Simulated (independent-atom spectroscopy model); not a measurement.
Simulated ion backscattering from a thin film (Rutherford cross sections with L'Ecuyer screening, mean atomic weights, no energy loss or resonances); ideal resolution, and atoms about as light as the ion give no peak. Conditions: 2 MeV ⁷Li ions, scattering angle 150°.

Task: Which composition gives this spectrum?

```csv
energy (keV),relative intensity
343,3.8
1238,23.3
1730,100.0
```

In this model the signal per atom, relative to the largest, is 0.00845 for the peak at 343, 0.116 for the peak at 1238, 1.00 for the peak at 1730.

A. Ta₂Mn₄O₉
B. Ta₂Mn₂O₇
C. Ta₂MnO₆
D. TaMnO₄

Result: A. Assignments: 343 O, 1238 Mn, 1730 Ta. Intensity over signal per atom gives O 3.8/0.00845 ≈ 450, Mn 23.3/0.116 ≈ 200, Ta 100.0/1.00 ≈ 100, in the ratio 9 : 4 : 2.
